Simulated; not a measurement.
Consider the following.

BaO:
```xyz
2
Lattice="0.0000 2.7718 2.7718 2.7718 0.0000 2.7718 2.7718 2.7718 0.0000" Properties=species:S:1:pos:R:3 pbc="T T T"
Ba     0.0000     0.0000     0.0000
O      2.7718     2.7718     2.7718
```

This is the r²SCAN-relaxed structure.

Q: All from r²SCAN in a plane-wave PAW code, unless another level is named. Give the hole effective mass with spin–orbit coupling.

A: 0.45, 2.4, 2.4 mₑ (principal values).

Q: Predict the formation energy from the elements (no fitted shifts).

A: -264 kJ/mol of atoms.

Q: Predict the electron effective mass with spin–orbit coupling.

A: 0.39, 0.39, 1.2 mₑ (principal values).

Q: Next, the valence-band maximum?

A: at X.

Space group Fm-3m (rock salt). The r²SCAN relaxation kept the symmetry of its start. The references are the lowest solids computed at this level, not always the standard phases (solids in place of the gases). Scalar-relativistic: spin–orbit coupling is off unless named, which matters more the heavier the elements.

Potentials: the earlier of the program's two PAW sets. The files were generated under PBE; for other functionals the program regenerates the frozen cores, and for LDA and PBEsol the local potential too.

Edges and masses are those of Kohn–Sham bands, whose gap is no quasiparticle gap.
